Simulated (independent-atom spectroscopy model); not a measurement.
Calculated for a thin film: kinematic factor at the mean atomic weight, Rutherford cross section in the laboratory frame with L'Ecuyer screening, area = atoms × cross section. Energy loss, isotope splitting and nuclear resonances are left out, resolution is ideal, and atoms about as light as the ion give no peak. Conditions: 2 MeV ⁴He ions, scattering angle 165°.

Question: Which composition gives this spectrum?

| energy (keV) | relative intensity |
| --- | --- |
| 732 | 90.9 |
| 1040 | 62.7 |
| 1200 | 100.0 |

In this model the signal per atom, relative to the largest, is 0.260 for the peak at 732, 0.627 for the peak at 1040, 1.00 for the peak at 1200.

A. Mg₂P₂O₃
B. Mg₂P₂O₇
C. Mg₂P₃O₇
D. Mg₃P₂O₈

Answer: B. Assignments: 732 O, 1040 Mg, 1200 P. Intensity over signal per atom gives O 90.9/0.260 ≈ 350, Mg 62.7/0.627 ≈ 100, P 100.0/1.00 ≈ 100, in the ratio 7 : 2 : 2.
